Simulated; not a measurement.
**Calculated Ge-73 nuclear quadrupole resonance for RbTaGeS5**

Cell: a computed structure from the Materials Project (it need not be an observed phase).

Space group P-1 (No. 2); a = 7.0402, b = 7.2096, c = 9.1407 Å, α = 69.49°, β = 78.56°, γ = 74.82°.

| site | Wyckoff | site symmetry | x | y | z |
| --- | --- | --- | --- | --- | --- |
| Rb | 2i | 1 | 0.5895 | 0.3625 | 0.3107 |
| Ta | 2i | 1 | 0.2393 | 0.0306 | 0.0058 |
| Ge | 2i | 1 | 0.9808 | 0.7031 | 0.3753 |
| S7 | 2i | 1 | 0.0696 | 0.7570 | 0.9995 |
| S8 | 2i | 1 | 0.4353 | 0.2279 | 0.0311 |
| S9 | 2i | 1 | 0.6961 | 0.8739 | 0.2903 |
| S10 | 2i | 1 | 0.2265 | 0.8620 | 0.2955 |
| S11 | 2i | 1 | 0.0656 | 0.3861 | 0.3592 |

One atom of each set is listed.

Method: Kohn–Sham DFT, r2SCAN, plane waves and PAW, scalar-relativistic, 500 eV cutoff, Γ-centred 4×4×4 k-points, Fermi–Dirac smearing 0.02 eV.

Ge-73: I = 9/2, Q = -196.0 mb (year-2017 value). Static lattice, zero field.

(1) The simulated lines lie at 2.16, 2.95, 3.03, 4.26 MHz. What are |C_Q|, η and |V_zz| at Ge?

Answers

(1) For I = 9/2 and η = 0 the lines are |C_Q|/24 times 1, 2, 3 and 4; η shifts the lowest up most. Here |C_Q| = 26.4 MHz, η = 0.64 and |V_zz| = 5.58 × 10²¹ V/m². The calculation gives V_zz positive; the lines don't show the sign. The site has 4 S at 2.19–2.26 Å; also 1 S at 3.27 Å.

Hardware: 1 thread of Arm Neoverse V1 (aarch64; 8 cores open to the job, memory cap 2.5 GiB, no GPU), a shared host with a load of 0.4 a core. Wall time 4.1 min, CPU time 4.1 min, peak memory 2 GiB.
